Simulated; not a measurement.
The relaxed structure here is a generated cell of TiCo: the first start was made by placing the elements on the sites of a structure type, and the end was not matched to a known phase here, so it may be hypothetical. Known forms of TiCo include space group No. 221.

A relaxed structure of TiCo. Space group P6₃/mmc (No. 194). Calculation: PBE (plane waves to 420 eV, PAW, scalar-relativistic).

```xyz
4
Lattice="4.0512 0.0000 0.0000 -2.0256 3.5085 0.0000 0.0000 0.0000 4.8141" Properties=species:S:1:pos:R:3 pbc="T T T"
Ti     2.0256     1.1695     1.2035
Ti     0.0000     2.3390     3.6106
Co     2.0256     1.1695     3.6106
Co     0.0000     2.3390     1.2035
```

### Question
What is the computed magnetic moment (PBE)?

### Answer
Zero (the starting moments vanished).

No spin polarisation in the result: the starting moments vanished. A magnetic state may lie lower.

The run could not lose the symmetry of its start: the end is stationary, and may be a saddle point rather than a minimum.
